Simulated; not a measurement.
ZnO (rock salt), relaxed and computed with several functionals (plane waves, PAW). Much of their spread follows the volume that each gives.

| functional | V (Å³/atom) | K_Hill (GPa) |
|---|---|---|
| r²SCAN | 9.71 | 193 |
| PBE | 10.15 | ? |
| PBEsol | 9.70 | 187 |
| LDA | 9.35 | 207 |

Question: Fit a straight line to ln K against ln V and predict the withheld value.

Answer: Least squares on the 3 shown rows: ln K = -2.28 × ln V + (10.429), with a scatter of 1 %. For PBE this gives 172. The run itself gave 165, further off than the scatter of the fitted rows. That scatter doesn't bound the error here: PBE's volume lies outside the fitted range, and two of the three rows have nearly the same volume, so the slope is poorly fixed.

Not the usual ambient phase: ZnO, rock salt. All cells were relaxed under the symmetry of their starts (and spin orders); stability against distortions was not tested throughout.

Potentials: the later of the program's two PAW sets.

The program is a plane-wave DFT code.
